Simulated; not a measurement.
## CuBiS, settings compared

The command:

```bash
dft run input.yaml --threads 1 --pin off --max-ram 2560MiB --backend cpu --events-out ev --progress --plain --runs-dir out
```

input.yaml:

```yaml
crystal:
  lattice:
    - [2.20213123, 3.58992387, 0.0]
    - [2.20213123, -3.58992387, 0.0]
    - [0.0, 0.0, -8.64467959]
  atoms:
    - { symbol: Cu, position: [0.4328, 0.5672, 0.7514] }
    - { symbol: Cu, position: [0.5672, 0.4328, 0.2514] }
    - { symbol: Bi, position: [0.995, 0.005, 0.5] }
    - { symbol: Bi, position: [0.005, 0.995, 0.0] }
    - { symbol: S, position: [0.7859, 0.2141, 0.7516] }
    - { symbol: S, position: [0.2141, 0.7859, 0.2516] }
  symmetry: { tolerance: 0.0003 }
kpoints:
  mp_grid: { grid: [5, 5, 2], shift: [0, 0, 0] }
magnetization:
  spin_polarized: false
scf:
  occupations: { method: fermi_dirac }
hamiltonian:
  pseudopotentials: { kind: paw }
  xc: r2scan
basis:
  ecutwfc: 500
output:
  forces: true
  stress: true
  eigenvalues: true
```

Origin of the cell: a known structure type with other elements, at an estimated volume, so it need not be a known compound.

The smearing width isn't typed, so it takes its default of 0.1 eV.

Output of this run (shortened):

```
Pseudopotentials: kind: paw
Pseudopotential: Cu, paw, valence charge 19, recommended cutoff 500 eV (meta_gga), Cu.paw
Pseudopotential: Bi, paw, valence charge 15, recommended cutoff 500 eV (meta_gga), Bi.paw
Pseudopotential: S, paw, valence charge 6, recommended cutoff 500 eV (meta_gga), S.paw
Functional definition: r2SCAN
  exchange = r2scan_x(k0 = k0, k1 = k1, a1 = a1)
  correlation = r2scan_c
Crystal: 6 atoms, lattice volume = 136.681 Å³
Basis set: ecut = 500 eV, 3467 PW (Γ), exchange–correlation on 128×128×256 points (64 copies of the dense FFT grid, shifted against one another)
Bands: 48, of which v1, the nominal top of the filled ones, is band 40 counted from 1 (39 counted from 0)
Symmetry: 4 space group operations
[… 11 lines left out …]
Initial density: superposition of atomic densities (neutral atoms: chi_scale 0, normalization atom), corrected by the library's trained network
Functional: x = r2scan, c = r2scan; τ floored in thin density (d = 2e-4 eV/Å³)
SCF iter   1: F=—  HF=-39894.480652 eV  Δρ=2.28e-2  dr2=4.45e-1  dr2_τ=1.03e-2  defer=5
SCF iter   2: F=—  HF=-39894.514375 eV  Δρ=1.71e-2  dr2=2.58e-1  dr2_τ=3.59e-3  defer=16
SCF iter   3: F=—  HF=-39894.451901 eV  Δρ=5.63e-3  dr2=2.96e-2  dr2_τ=3.62e-4  defer=16
SCF iter   4: F=—  HF=-39894.448910 eV  Δρ=1.06e-3  dr2=1.85e-3  dr2_τ=3.62e-5  defer=16
SCF iter   5: F=—  HF=-39894.449507 eV  Δρ=9.24e-4  dr2=1.20e-3  dr2_τ=1.05e-5  defer=16
SCF iter   6: F=—  HF=-39894.449494 eV  Δρ=2.00e-4  dr2=3.77e-5  dr2_τ=9.16e-7  defer=16
SCF iter   7: F=—  HF=-39894.449627 eV  Δρ=5.56e-5  dr2=3.93e-6  dr2_τ=5.24e-8  defer=16
SCF iter   8: F=—  HF=-39894.449627 eV  Δρ=1.17e-5  dr2=4.04e-7  dr2_τ=2.75e-9  defer=16
SCF iter   9: F=-39894.449627 eV  HF=-39894.449627 eV  Δρ=4.18e-6  dr2=5.21e-8  dr2_τ=3.66e-10
SCF 1 converged in 9 iterations: F = -39894.449627 eV  dr2 = 5.21e-8
SCF converged after 9 iterations
Free energy (F): -39894.449627 eV
Harris-Foulkes:  -39894.449627 eV  (|F-HF|=7.29e-9)
Internal energy: -39894.316355 eV  (E = F + TS)
E sigma→0 (E₀):  -39894.382991 eV
Entropy (-TS):   -0.133272 eV (-22.212 meV/atom)
Fermi energy:    9.851671 eV
--- Per-component energies (eV) ---
  E_band       = -1234.052401
  E_kinetic    = 1411.764858
  E_local      = -14413.611293  (includes V_loc(G=0)·N_el)
  E_nonlocal   = 1992.251712
  E_hartree    = 6043.455217
  E_xc         = -627.178698
  E_vxc        = -742.243767  (∫ρ·V_xc dr)
  E_paw        = -25969.928572  (= ΣΔE_a)
  E_vpaw       = -1616.505202  (= ΣTr[D̂ρ^β])
  E_aug_tail   = -0.000246  (compensation charges beyond the density's cutoff)
  E_vtau       = 47.387674  (kinetic-family band-sum trace: ∫τ·v_τ [+ j·A + Jᵃ·Aᵃ] dr)
  E_ewald      = -8331.998678
  E_core_change = 0.929345  (= ΣΔE_core)
  E_smearing   = -0.133272  (= −TS)
  Σ components = -39894.449627   (vs F -39894.449627, Δ=0.00e0)
--- Forces (eV/Å), atoms counted from 1 ---
  atom   1  Cu     0.000000     0.178686     0.012044
  atom   2  Cu     0.000000    -0.178686     0.012044
  atom   3  Bi     0.000000    -0.026252     0.036344
  atom   4  Bi     0.000000     0.026252     0.036344
  atom   5  S      0.000000    -1.436973    -0.048385
  atom   6  S      0.000000     1.436973    -0.048385
  max |Σ_I F_I| component: 6.59e-6 eV/Å
--- Stress (GPa, compression-positive) ---
       -8.850162      -0.000000       0.000000
       -0.000000      -0.353154       0.000000
        0.000000       0.000000       8.018556
  P = ⅓ Tr σ = -0.3949 GPa (-3.949 kbar)
```

The same input was run again with these changes:

1. `basis.ecutrho_ratio` default → 12
2. `scf.occupations.method` fermi_dirac → tetrahedron_uncorrected; `scf.lower_state_search` default → "off"
3. `kpoints.mp_grid.grid` [5, 5, 2] → [2, 2, 1]
4. `total_charge` default → 0.5; `scf.max_iter` default → 75

```json
{"run": "base", "end": "converged", "SCF iterations": "9", "P (GPa)": "-0.39", "max force component (eV/Å)": "1.437", "moment (μB)": "–", "ΔE(σ→0) (meV/atom)": "0"}
{"run": "1", "end": "converged", "SCF iterations": "9", "P (GPa)": "-0.39", "max force component (eV/Å)": "1.437", "moment (μB)": "–", "ΔE(σ→0) (meV/atom)": "0.00"}
{"run": "2", "end": "converged", "SCF iterations": "9", "P (GPa)": "-0.32", "max force component (eV/Å)": "1.477", "moment (μB)": "–", "ΔE(σ→0) (meV/atom)": "15.35"}
{"run": "3", "end": "converged", "SCF iterations": "9", "P (GPa)": "0.27", "max force component (eV/Å)": "1.461", "moment (μB)": "–", "ΔE(σ→0) (meV/atom)": "-54.99"}
{"run": "4", "end": "converged", "SCF iterations": "12", "P (GPa)": "–", "max force component (eV/Å)": "1.455", "moment (μB)": "–", "ΔE(σ→0) (meV/atom)": "–"}
```

Energies are compared only where functional, datasets, charge and starting cell are the same.


Caveats of the base run: no moments, though an odd count or open d shells may carry them; no spin-orbit coupling, though heavy elements are present; the k mesh is coarse if the cell is a metal.

Run 4: charged cell with a uniform background, whose pressure depends on convention.

The base run ran for 13 s on 1 thread of Intel(R) Xeon(R) 6975P-C (Granite Rapids), on a shared host, peak memory 0.72 GiB, from the program's own first density.
